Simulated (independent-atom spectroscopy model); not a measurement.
## Angle-resolved photoemission from 6.9 nm InSb on Si

Simulated: angle-resolved photoelectron peak ratio of a uniform film on a substrate, with effective attenuation lengths from TPP-2M inelastic mean free paths (nominal band gaps) corrected for elastic scattering by the single-scattering albedo, Dirac-Hartree-Slater cross sections, magic-angle geometry in the dipole approximation. Angles are from the surface normal. Film InSb (5.49 g/cm³) on Si (2.33 g/cm³), photon energy 1486.7 eV, peaks Sb 3d5/2 (film) and Si 2s (substrate).

Attenuation lengths: 1.96 nm for the film peak in the film, 2.59 nm for the substrate peak in the film and 2.75 nm in the substrate.

The ratio is R = R∞·[1 − exp(−d/(L_f cos θ))]/exp(−d/(L_s cos θ)), with L_f and L_s the first two lengths and R∞ = 3.347 the ratio of the bulk signals, which holds the third.

```
emission angle (°)  film/substrate ratio
                 0                  46.7
                10                  48.7
                20                  55.7
                30                  71.4
                40                   107
                45                   144
                50                   211
```
